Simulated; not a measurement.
Task: BeS (rock salt, Fm-3m) is relaxed with plane-wave PAW PBEsol. What lattice parameters of the conventional cell result?

Result: a = 4.590 Å.

Task: Is it a metal or does it have a gap at this level?

Result: A gap of 0.94 eV, indirect.

The start of the workflow was typed in or built on a structure type; neither database checked (COD, Materials Project) lists it. COD files the formula under space group No. 216, so this cell is another polymorph or a model. Its standing as an ambient phase is unchecked. The cell was relaxed with PBEsol under the symmetry of its start. At this level the phase is dynamically unstable (imaginary phonons).

Potentials: the earlier of the program's two PAW sets. The files were generated under PBE; for other functionals the program regenerates the frozen cores, and for LDA and PBEsol the local potential too.
